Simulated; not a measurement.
Input file for the program:

Input:
```yaml
crystal:
  lattice:
    - [3.8391464608, 0.0, 0.0]
    - [-1.9195732304, 3.3247983639, 0.0]
    - [0.0, 0.0, 47.0]
  periodic: [true, true, false]
  atoms:
    - { symbol: As, position: [0.3333333333, 0.6666666667, 0.3916097158] }
    - { symbol: Ge, position: [0.6666666667, 0.3333333333, 0.4159470773] }
    - { symbol: As, position: [0.6666666667, 0.3333333333, 0.4680393455] }
    - { symbol: Nb, position: [0.0, 0.0, 0.5] }
    - { symbol: As, position: [0.6666666667, 0.3333333333, 0.5319606545] }
    - { symbol: Ge, position: [0.6666666667, 0.3333333333, 0.5840529227] }
    - { symbol: As, position: [0.3333333333, 0.6666666667, 0.6083902842] }
kpoints:
  mp_grid: { grid: [18, 18, 1] }
basis: { xc_grid: 2 }
hamiltonian:
  xc: pbe
  pseudopotentials: { kind: paw }
scf:
  occupations: { method: gaussian, width: 0.05 }
relax:
  f_tol: 0.005
  max_steps: 150
output:
  eigenvalues: true
  stress: true
  write_potential: true
  volumetric_format: []
```

Output (shortened):

```
WARN output.stress: scf.convergence.dr2_threshold = 2.5e-8 eV (the default of a walk held to its f_tol) is looser than the 7e-10 eV advised for a printed …
Pseudopotential: As, paw, valence charge 15
Pseudopotential: Ge, paw, valence charge 14
Pseudopotential: Nb, paw, valence charge 13
Functional definition: PBE
Crystal: 7 atoms, lattice volume = 599.926 Å³
Basis set: ecut = 420 eV, 11689 PW (Γ), exchange–correlation on 54×54×640 points (8 copies of the dense FFT grid, shifted against one another)
Bands: 61, of which v1, the nominal top of the filled ones, is band 51 counted from 1 (50 counted from 0)
Symmetry: 12 space group operations
Space group: P-6m2 (ITA 187), of the structure as read, at distance tolerance 8.4e-5 Å
k-points: 37 of 324 (time reversal used)
SCF iter   1: F=—  HF=-32567.520274 eV  |F-HF|=—  |Δ(HF+E_count)|=         —  Δρ=2.32e-3  dr2=1.61e-1  ethr=1.77e-3  ⟨swp⟩=11.2  Hψ=11220  notcnv=0  defer=7
preconditioner: auto → LDOS
SCF iter   2: F=—  HF=-32567.509822 eV  |F-HF|=—  |Δ(HF+E_count)|=   1.05e-2  Δρ=9.68e-4  dr2=1.30e-2  ethr=1.59e-4  ⟨swp⟩=2.9  Hψ=3716  notcnv=0  defer=135
SCF iter   3: F=—  HF=-32567.509006 eV  |F-HF|=—  |Δ(HF+E_count)|=   8.15e-4  Δρ=3.04e-4  dr2=3.17e-3  ethr=1.29e-5  ⟨swp⟩=3.0  Hψ=3520  notcnv=0  defer=135
SCF iter   4: F=—  HF=-32567.508679 eV  |F-HF|=—  |Δ(HF+E_count)|=   3.27e-4  Δρ=1.09e-4  dr2=2.72e-4  ethr=3.14e-6  ⟨swp⟩=2.9  Hψ=2941  notcnv=0  defer=135
SCF iter   5: F=—  HF=-32567.508725 eV  |F-HF|=—  |Δ(HF+E_count)|=   4.58e-5  Δρ=3.43e-5  dr2=1.21e-5  ethr=2.69e-7  ⟨swp⟩=3.0  Hψ=3432  notcnv=0  defer=135
SCF iter   6: F=—  HF=-32567.508730 eV  |F-HF|=—  |Δ(HF+E_count)|=   4.83e-6  Δρ=1.30e-5  dr2=1.64e-6  ethr=1.20e-8  ⟨swp⟩=2.9  Hψ=4259  notcnv=0  defer=135
SCF iter   7: F=-32567.508730 eV  HF=-32567.508730 eV  |F-HF|=5.86e-8  |Δ(HF+E_count)|=   1.96e-7  Δρ=5.08e-6  dr2=2.12e-7  ethr=6.19e-10  ⟨swp⟩=25.9  Hψ=24367  notcnv=0
SCF 1 converged in 7 iterations: F = -32567.508730 eV  dr2 = 2.12e-7
  Residual-converged pass: ⟨swp⟩=1.0  Hψ=2405  notcnv=0  max |occ|·‖R‖ = 7.1e-9 eV (tolerance 1.0e-8 eV)  dr2=2.12e-7  dr2_onsite=9.70e-8  max |Δocc| = 3.4e-11
relax step   1: F+E_penalty+E_count = -32567.50873015 eV  Δ(F+E_penalty+E_count) = +0.000e0 eV  max|allowed force component| = 3.362e-1 eV/Å  Δτ_max = 0.0000 Å  (7 SCF iters, dr2 threshold 6.25e-7 eV, accepted)
Crystal: 7 atoms, lattice volume = 599.926 Å³
iter 1 solved again at ethr=7.90e-5 eV; its pass at ethr=3.10e-3 eV (dr2=7.98e-2 eV) is discarded
SCF iter   1: F=—  HF=-32567.494833 eV  |F-HF|=—  |Δ(HF+E_count)|=         —  Δρ=3.60e-3  dr2=8.42e-2  ethr=7.90e-5  ⟨swp⟩=2.8  Hψ=8277  notcnv=0  defer=125
preconditioner: auto → LDOS
SCF iter   2: F=—  HF=-32567.488672 eV  |F-HF|=—  |Δ(HF+E_count)|=   6.16e-3  Δρ=1.10e-3  dr2=6.71e-3  ethr=7.90e-5  ⟨swp⟩=2.7  Hψ=3115  notcnv=0  defer=125
SCF iter   3: F=—  HF=-32567.488413 eV  |F-HF|=—  |Δ(HF+E_count)|=   2.58e-4  Δρ=4.28e-4  dr2=4.42e-3  ethr=6.64e-6  ⟨swp⟩=3.8  Hψ=5676  notcnv=0  defer=125
SCF iter   4: F=—  HF=-32567.488024 eV  |F-HF|=—  |Δ(HF+E_count)|=   3.90e-4  Δρ=2.54e-4  dr2=1.32e-3  ethr=4.38e-6  ⟨swp⟩=1.6  Hψ=2308  notcnv=0  defer=126
SCF iter   5: F=—  HF=-32567.487899 eV  |F-HF|=—  |Δ(HF+E_count)|=   1.24e-4  Δρ=9.74e-5  dr2=1.79e-4  ethr=1.31e-6  ⟨swp⟩=2.3  Hψ=2726  notcnv=0  defer=126
SCF iter   6: F=—  HF=-32567.487875 eV  |F-HF|=—  |Δ(HF+E_count)|=   2.41e-5  Δρ=3.32e-5  dr2=1.64e-5  ethr=1.77e-7  ⟨swp⟩=2.9  Hψ=3606  notcnv=0  defer=126
iter 7 did not close the SCF: its close was put off until two iterations running show no level that it waits for move by more than its bar …
SCF iter   7: F=-32567.487876 eV  HF=-32567.487876 eV  |F-HF|=7.04e-7  |Δ(HF+E_count)|=   4.05e-7  Δρ=1.16e-5  dr2=8.35e-7  ethr=7.00e-9  ⟨swp⟩=27.5  Hψ=27149  notcnv=0
SCF iter   8: F=-32567.487877 eV  HF=-32567.487877 eV  |F-HF|=2.39e-7  |Δ(HF+E_count)|=   9.02e-7  Δρ=3.48e-6  dr2=6.14e-8  ethr=8.26e-10  ⟨swp⟩=12.6  Hψ=18914  notcnv=0
SCF 2 converged in 8 iterations: F = -32567.487877 eV  dr2 = 6.14e-8
relax step   2: F+E_penalty+E_count = -32567.48787679 eV  Δ(F+E_penalty+E_count) = +2.085e-2 eV  max|allowed force component| = 5.562e-1 eV/Å  Δτ_max = 0.1135 Å  (8 SCF iters, dr2 threshold 7.07e-6 eV, rejected (line search))
Crystal: 7 atoms, lattice volume = 599.926 Å³
SCF iter   1: F=—  HF=-32567.525533 eV  |F-HF|=—  |Δ(HF+E_count)|=         —  Δρ=2.21e-3  dr2=2.76e-2  ethr=3.06e-4  ⟨swp⟩=5.2  Hψ=4800  notcnv=0  defer=126
preconditioner: auto → LDOS
SCF iter   2: F=—  HF=-32567.523243 eV  |F-HF|=—  |Δ(HF+E_count)|=   2.29e-3  Δρ=6.41e-4  dr2=2.50e-3  ethr=2.73e-5  ⟨swp⟩=3.1  Hψ=3835  notcnv=0  defer=132
SCF iter   3: F=—  HF=-32567.523199 eV  |F-HF|=—  |Δ(HF+E_count)|=   4.44e-5  Δρ=2.31e-4  dr2=1.18e-3  ethr=2.48e-6  ⟨swp⟩=3.8  Hψ=5079  notcnv=0  defer=132
SCF iter   4: F=—  HF=-32567.523089 eV  |F-HF|=—  |Δ(HF+E_count)|=   1.09e-4  Δρ=1.23e-4  dr2=2.68e-4  ethr=1.17e-6  ⟨swp⟩=2.1  Hψ=2463  notcnv=0  defer=132
SCF iter   5: F=—  HF=-32567.523060 eV  |F-HF|=—  |Δ(HF+E_count)|=   2.98e-5  Δρ=4.76e-5  dr2=4.74e-5  ethr=2.66e-7  ⟨swp⟩=3.2  Hψ=3304  notcnv=0  defer=132
SCF iter   6: F=—  HF=-32567.523112 eV  |F-HF|=—  |Δ(HF+E_count)|=   5.19e-5  Δρ=1.53e-5  dr2=3.13e-6  ethr=4.70e-8  ⟨swp⟩=2.9  Hψ=3351  notcnv=0  defer=132
SCF iter   7: F=—  HF=-32567.523112 eV  |F-HF|=—  |Δ(HF+E_count)|=   1.91e-7  Δρ=5.99e-6  dr2=1.94e-7  ethr=3.10e-9  ⟨swp⟩=3.5  Hψ=4407  notcnv=0  defer=132
SCF iter   8: F=-32567.523112 eV  HF=-32567.523112 eV  |F-HF|=3.82e-8  |Δ(HF+E_count)|=   2.61e-7  Δρ=1.52e-6  dr2=2.04e-8  ethr=9.90e-11  ⟨swp⟩=23.0  Hψ=20541  notcnv=0
SCF 3 converged in 8 iterations: F = -32567.523112 eV  dr2 = 2.04e-8
relax step   3: F+E_penalty+E_count = -32567.52311201 eV  Δ(F+E_penalty+E_count) = -1.438e-2 eV  max|allowed force component| = 1.604e-2 eV/Å  Δτ_max = 0.0492 Å  (8 SCF iters, accepted)
Crystal: 7 atoms, lattice volume = 599.926 Å³
SCF iter   1: F=—  HF=-32567.523215 eV  |F-HF|=—  |Δ(HF+E_count)|=         —  Δρ=1.62e-4  dr2=9.52e-5  ethr=1.50e-6  ⟨swp⟩=2.0  Hψ=3790  notcnv=0  defer=132
preconditioner: auto → LDOS
SCF iter   2: F=—  HF=-32567.523201 eV  |F-HF|=—  |Δ(HF+E_count)|=   1.45e-5  Δρ=3.56e-5  dr2=1.24e-5  ethr=9.43e-8  ⟨swp⟩=3.2  Hψ=3689  notcnv=0  defer=132
SCF iter   3: F=—  HF=-32567.523269 eV  |F-HF|=—  |Δ(HF+E_count)|=   6.85e-5  Δρ=1.59e-5  dr2=8.72e-6  ethr=1.23e-8  ⟨swp⟩=3.0  Hψ=3683  notcnv=0  defer=132
SCF iter   4: F=—  HF=-32567.523269 eV  |F-HF|=—  |Δ(HF+E_count)|=   6.26e-7  Δρ=9.06e-6  dr2=1.64e-6  ethr=8.63e-9  ⟨swp⟩=2.1  Hψ=2531  notcnv=0  defer=132
SCF iter   5: F=—  HF=-32567.523269 eV  |F-HF|=—  |Δ(HF+E_count)|=   9.85e-8  Δρ=3.42e-6  dr2=2.93e-7  ethr=1.62e-9  ⟨swp⟩=2.7  Hψ=3035  notcnv=0  defer=132
SCF iter   6: F=-32567.523269 eV  HF=-32567.523269 eV  |F-HF|=1.50e-8  |Δ(HF+E_count)|=   8.70e-8  Δρ=1.16e-6  dr2=1.51e-8  ethr=2.48e-11  ⟨swp⟩=18.4  Hψ=21113  notcnv=0
SCF 4 converged in 6 iterations: F = -32567.523269 eV  dr2 = 1.51e-8
relax step   4: F+E_penalty+E_count = -32567.52326874 eV  Δ(F+E_penalty+E_count) = -1.567e-4 eV  max|allowed force component| = 7.133e-3 eV/Å  Δτ_max = 0.0047 Å  (6 SCF iters, accepted)
Crystal: 7 atoms, lattice volume = 599.926 Å³
SCF iter   1: F=—  HF=-32567.523220 eV  |F-HF|=—  |Δ(HF+E_count)|=         —  Δρ=4.65e-5  dr2=6.89e-6  ethr=7.42e-8  ⟨swp⟩=2.3  Hψ=3592  notcnv=0  defer=52
preconditioner: auto → LDOS
SCF iter   2: F=—  HF=-32567.523280 eV  |F-HF|=—  |Δ(HF+E_count)|=   6.01e-5  Δρ=1.16e-5  dr2=3.54e-6  ethr=6.82e-9  ⟨swp⟩=3.2  Hψ=4172  notcnv=0  defer=52
SCF iter   3: F=—  HF=-32567.523280 eV  |F-HF|=—  |Δ(HF+E_count)|=   5.83e-8  Δρ=5.18e-6  dr2=8.74e-7  ethr=3.51e-9  ⟨swp⟩=3.0  Hψ=3119  notcnv=0  defer=52
SCF iter   4: F=—  HF=-32567.523280 eV  |F-HF|=—  |Δ(HF+E_count)|=   8.61e-8  Δρ=1.35e-6  dr2=3.69e-8  ethr=8.65e-10  ⟨swp⟩=2.8  Hψ=2907  notcnv=0  defer=52
SCF iter   5: F=-32567.523280 eV  HF=-32567.523280 eV  |F-HF|=2.73e-9  |Δ(HF+E_count)|=   2.94e-9  Δρ=4.80e-7  dr2=7.61e-9  ethr=2.48e-11  ⟨swp⟩=17.9  Hψ=19336  notcnv=0
SCF 5 converged in 5 iterations: F = -32567.523280 eV  dr2 = 7.61e-9
relax step   5: F+E_penalty+E_count = -32567.52327971 eV  Δ(F+E_penalty+E_count) = -1.098e-5 eV  max|allowed force component| = 9.486e-4 eV/Å  Δτ_max = 0.0015 Å  (5 SCF iters, accepted)
the relaxation is at rest under the 12 symmetry operations that the run kept from its start: a minimum is not shown …
SCF converged after 5 iterations
Stability not checked: this state was not tested for a lower state beside it, because too few of the mixer's solves of this state at the end of the SCF gave a …
Free energy (F): -32567.523280 eV
Harris-Foulkes:  -32567.523280 eV  (|F-HF|=2.73e-9)
Internal energy: -32567.518479 eV  (E = F + TS)
E sigma→0 (E₀):  -32567.520880 eV
Entropy (-TS):   -0.004800 eV (-0.686 meV/atom)
Fermi energy:    -5.018560 eV
--- Per-component energies (eV) ---
  E_band       = -2861.305697
  E_kinetic    = 1022.155076
  E_local      = -565842.596055  (includes V_loc(G=0)·N_el)
  E_nonlocal   = -1725.893534
  E_hartree    = 282071.714625
  E_xc         = -640.061170
  E_vxc        = -654.415640  (∫ρ·V_xc dr)
  E_paw        = -14453.395978  (= ΣΔE_a)
  E_vpaw       = 195.976874  (= ΣTr[D̂ρ^β])
  E_aug_tail   = 0.000646  (compensation charges beyond the density's cutoff)
  E_ewald      = 267000.557911
  E_smearing   = -0.004800  (= −TS)
  E_closure    =  0.000000  (closes the sum)
  Σ components = -32567.523280   (vs F -32567.523280, Δ=0.00e0)
  [band-id]    e_kinetic+e_local+e_nonlocal+2·e_hartree+e_vxc+e_vpaw+e_augmentation_tail = -2861.343383   (vs E_band -2861.305697, Δ=-3.77e-2)
--- Forces (eV/Å), atoms counted from 1 ---
  atom   1  As     0.00000000     0.00000000     0.00055310
  atom   2  Ge     0.00000000     0.00000000    -0.00014546
  atom   3  As     0.00000000     0.00000000    -0.00094858
  atom   4  Nb     0.00000000     0.00000000     0.00000000
  atom   5  As     0.00000000     0.00000000     0.00094858
  atom   6  Ge     0.00000000     0.00000000     0.00014546
  atom   7  As     0.00000000     0.00000000    -0.00055310
  max |Σ_I F_I| component: 1.50e-16 eV/Å
--- 2D stress c σ (N/m, compression-positive) ---
       -3.623160       0.000000       0.000000
        0.000000      -3.623160       0.000000
        0.000000       0.000000       0.000000
  P = ½ c Tr σ = -3.6232 N/m
--- Band table (eV; the first three rows and the last of 37) ---
  k-point 0: bands = ["-60.0535", "-40.3030", "-40.3030", "-40.3030", "-40.3030", "-40.2530", "-40.2530", "-40.2530", "-40.2530", "-40.2362", "-40.2362", "-40.0122", "-39.9909", "-39.9819", "-39.9819", "-39.9705", "-39.9705", "-39.8981", "-39.8981", …
  k-point 1: bands = ["-60.0534", "-40.3030", "-40.3030", "-40.3029", "-40.3029", "-40.2531", "-40.2531", "-40.2530", "-40.2530", "-40.2361", "-40.2361", "-40.0122", "-39.9908", "-39.9819", "-39.9818", "-39.9706", "-39.9705", "-39.8980", "-39.8980", …
  k-point 2: bands = ["-60.0529", "-40.3030", "-40.3030", "-40.3027", "-40.3027", "-40.2531", "-40.2531", "-40.2530", "-40.2530", "-40.2360", "-40.2360", "-40.0121", "-39.9907", "-39.9821", "-39.9815", "-39.9709", "-39.9706", "-39.8978", "-39.8977", …
  k-point 36: bands = ["-60.0477", "-40.3018", "-40.3018", "-40.3014", "-40.3014", "-40.2535", "-40.2535", "-40.2535", "-40.2535", "-40.2347", "-40.2347", "-40.0111", "-39.9888", "-39.9851", "-39.9768", "-39.9741", "-39.9711", "-39.8959", "-39.8943", …
  ° read free of the cell's end (the report's vacuum.weakly_bound_levels)
--- Relaxed structure (5 steps of the walk, 4 accepted, 0 SCFs on fresh bases) ---
  F+E_penalty+E_count = -32567.52327971 eV   max|allowed force component| = 9.486e-4 eV/Å
  cell:  # Å, volume = 599.9262 Å³
    - [3.8391464607988923, 0.0, 0.0]
    - [-1.9195732303994462, 3.324798363900959, 0.0]
    - [0.0, 0.0, 47.0]
  atoms:
    - { symbol: As, position: [0.33333333333333315, 0.6666666666666664, 0.39252408797287003] }
    - { symbol: Ge, position: [0.6666666666666666, 0.3333333333333332, 0.4163232731341605] }
    - { symbol: As, position: [0.6666666666666666, 0.3333333333333332, 0.468631228128557] }
    - { symbol: Nb, position: [-5.2867763078234654e-17, -4.7580986768957165e-17, 0.5] }
    - { symbol: As, position: [0.6666666666666666, 0.3333333333333332, 0.5313687718714429] }
    - { symbol: Ge, position: [0.6666666666666666, 0.3333333333333332, 0.5836767268658395] }
    - { symbol: As, position: [0.33333333333333315, 0.6666666666666664, 0.6074759120271299] }
```

Cost: about 9 core-minutes (a rough figure) on shared cores.

This run is a variant of the relaxed cell: strain +2 % along x, +2 % along y, atoms relaxed.

The layer was typed in or built on a layer type; whether it exists free-standing was not checked. The strained cell keeps its size and symmetry. The run is without spin polarisation: the cell has an odd number of electrons (101), and no magnetic state was tried.

Potentials: the later of the program's two PAW sets.

The program is a plane-wave DFT code.
